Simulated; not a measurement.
PbO2 (rutile), relaxed and computed with several functionals (plane waves, PAW). Much of their spread follows the volume that each gives.

| functional | V (Å³/atom) | B₀ by P(V) fit (GPa) |
|---|---|---|
| PBE | 14.82 | 105 |
| LDA | 13.76 | 138 |
| r²SCAN | 14.10 | 133 |
| HSE06 | 13.86 | 142 |
| PBEsol | 14.20 | ? |

Question: Fit a straight line to ln B₀ against ln V and predict the withheld value.

Answer: Least squares on the 4 shown rows: ln B₀ = -4.03 × ln V + (15.529), with a scatter of 3 %. For PBEsol this gives 126. The run itself gave 123, within the scatter.

All cells were relaxed under the symmetry of their starts (and spin orders); stability against distortions was not tested throughout. Scalar-relativistic: spin–orbit coupling is off unless named, which matters more the heavier the elements.

Potentials: the later of the program's two PAW sets.

The program is a plane-wave DFT code.
